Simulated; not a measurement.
W2H2NO2:
```xyz
7
Lattice="2.8122 0.0000 0.0000 -1.4061 2.4354 0.0000 0.0000 0.0000 42.0000" Properties=species:S:1:pos:R:3 pbc="T T F"
H      0.0000     1.6236    17.0568
O      0.0000     1.6236    18.0414
W      1.4061     0.8118    19.5074
N      0.0000     0.0000    21.0000
W      0.0000     1.6236    22.4926
O      1.4061     0.8118    23.9586
H      1.4061     0.8118    24.9432
```
The layer is periodic in x and y and isolated along z.

Relaxed with PBE.

Problem. All from PBE (plane waves, PAW), unless another level is named. Give the electronic character.

Solution. metallic.

Problem. Give the work function.

Solution. 2.60 eV.

Problem. And the gap with spin–orbit coupling?

Solution. none.

Space group P-3m1 (M2XT2 MXene (fcc sites)-type). The layer was typed in or built on a layer type; whether it exists free-standing was not checked. The PBE relaxation kept the symmetry of its start; its stability against distortions is not shown here. The workflow began spin-polarised and lost its moments. No Hubbard U is applied. Spin–orbit coupling is left out wherever it is not named.

Potentials: the later of the program's two PAW sets.
